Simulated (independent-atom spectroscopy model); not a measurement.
X-ray reflectivity of MgF₂ / BaTiO₃ / Si

Model calculation of the specular X-ray reflectivity by Parratt recursion with Névot-Croce roughness and Henke factors; no beam divergence or background; θ is the grazing angle of incidence, not 2θ. Photon energy 8047.8 eV; layers from the top.

| layer | density (g/cm³) | thickness (nm) | roughness of its top (nm) |
| --- | --- | --- | --- |
| MgF₂ | 3.04 | 39.2 | 0.14 |
| BaTiO₃ | 5.66 | 47.3 | 0.4 |
| Si | 2.33 | substrate | 0.31 |

```csv
θ (°),log₁₀ R
0.06,0.00
0.07,0.00
0.08,0.00
0.09,0.00
0.1,0.00
0.11,0.00
0.12,0.00
0.13,-0.01
0.14,-0.01
0.15,-0.01
0.16,-0.01
0.17,-0.01
0.18,-0.01
0.19,-0.01
0.2,-0.01
0.21,-0.01
0.22,-0.02
0.23,-0.02
0.24,-0.03
0.25,-0.05
0.26,-0.20
0.27,-0.53
0.28,-0.16
0.29,-0.18
0.3,-0.36
0.31,-0.83
0.32,-0.74
0.33,-0.61
0.34,-0.64
0.35,-0.77
0.36,-1.16
0.37,-1.78
0.38,-2.74
0.39,-2.05
0.4,-1.42
0.41,-1.32
0.42,-1.45
0.43,-1.53
0.44,-1.51
0.45,-1.69
0.46,-2.36
0.47,-3.26
0.48,-2.30
0.49,-2.23
0.5,-2.20
0.51,-1.89
0.52,-1.71
0.53,-1.78
0.54,-2.15
0.55,-2.92
```

The reflectivity stays below one half from 0.3° on. Away from its ends the grid shows 5 minima deeper than 0.02 in log₁₀ R, and log₁₀ R is -2.9 at 0.55°.
